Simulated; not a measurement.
BiClO (P4/nmm), relaxed with r²SCAN (plane waves, PAW): a = b = 3.894 Å, c = 7.579 Å, α = β = γ = 90.00°.

```
Quantity        Value
--------------  -----
gap (eV)         2.99
ΔH_f (eV/atom)  -1.36
```

### Question
The same phase is relaxed and computed with LDA in the same code. What are the cell and these values now?

### Answer
a = 3.851 Å, b = 3.851 Å, c = 7.168 Å, α = 90.00°, β = 90.00°, γ = 90.00°.

* **gap (eV)**: 2.54
* **ΔH_f (eV/atom)**: -1.35

Standing as an ambient phase not checked: BiClO, P4/nmm (Bi on 2c, Cl on 2c, O on 2a). Weakly bound layers, chains or molecules computed without a dispersion correction, so cells and soft constants are ill determined: BiClO, P4/nmm (Bi on 2c, Cl on 2c, O on 2a) with r²SCAN; BiClO, P4/nmm (Bi on 2c, Cl on 2c, O on 2a) with LDA. All cells were relaxed under the symmetry of their starts (and spin orders); stability against distortions was not tested throughout. Spin–orbit coupling is left out wherever it is not named.

Potentials: the later of the program's two PAW sets.

The program is a plane-wave DFT code.

Formation energies count from the lowest solids of the elements computed at the same level, not from gases.
